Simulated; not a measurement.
# Stress against strain in HfB

```xyz
2
Lattice="0.0000 2.3100 2.3100 2.3100 0.0000 2.3100 2.3100 2.3100 0.0000" Properties=species:S:1:pos:R:3 pbc="T T T"
Hf    2.3100    2.3100    2.3100
B     0.0000    0.0000    0.0000
```

Atom numbers follow the list: Hf1, B2.

The conventional cell has a = 4.620 Å, b = 4.620 Å, c = 4.620 Å, α = 90.00°, β = 90.00°, γ = 90.00°. Hf (atom 1) is surrounded by 6 B at 2.31 Å. Around B (atom 2) lie 6 Hf at 2.31 Å.

The geometry is COD entry 1511179, unchecked; take it as a test cell.

Spin polarisation is left out, and whether a magnetic state lies lower isn't shown here.

No spin–orbit coupling, which matters for the heavy atoms here.

These are results of DFT, LDA, all-electron LAPW, scalar-relativistic, not measurements.

Settings: a Γ-centred 15×15×15 k mesh, Fermi–Dirac smearing of 0.05 eV, basis error target 0.25 meV/atom, no spin polarisation.

The strain is applied along the Cartesian axes of the cell as listed (the other components stay zero). Fractional coordinates are held (clamped ions).

σ is the change of stress from the unstrained cell, whose pressure is 18.26 GPa (positive in compression); in σ tension is positive, so slopes are stress–strain coefficients at that pressure. In a metal the k mesh adds noise.

Only quantities that a quadratic follows smoothly over the whole series are listed; rougher ones are left out.

```
    εzz  σzz (GPa)  σxx (GPa)
-0.0200     -12.54      -1.97
 0.0000       0.00       0.00
 0.0100       5.59       0.91
 0.0200      10.75       1.78
```

(1) Fit the series and read off the stiffness at zero strain.

(2) One run, at εzz = -0.0100, is withheld. Predict its row.

Answers

(1) Least-squares fits y = p0 + p1 x + p2 x² to the rows give σzz (GPa): p1 = 582, p2 = -2200; σxx (GPa): p1 = 93.7, p2 = -230. So C11 = 582 GPa and C12 = 94 GPa, which gives B = (C11 + 2 C12)/3 = 257 GPa.

(2) The fits give -6.05, -0.96; the run gave -6.04, -0.96.

Run times: 5 timed runs behind this (inputs of 2 atoms) needed 30 to 71 s of wall time each (median 62 s), on one thread of Intel Xeon Platinum 8488C (Sapphire Rapids). Launch command: `dft run input.yaml --threads 1 --pin off --max-ram 3072MiB --backend cpu --events-out ev --progress --plain --runs-dir out`. The hosts were shared, so the times are rough. The program was a development build.
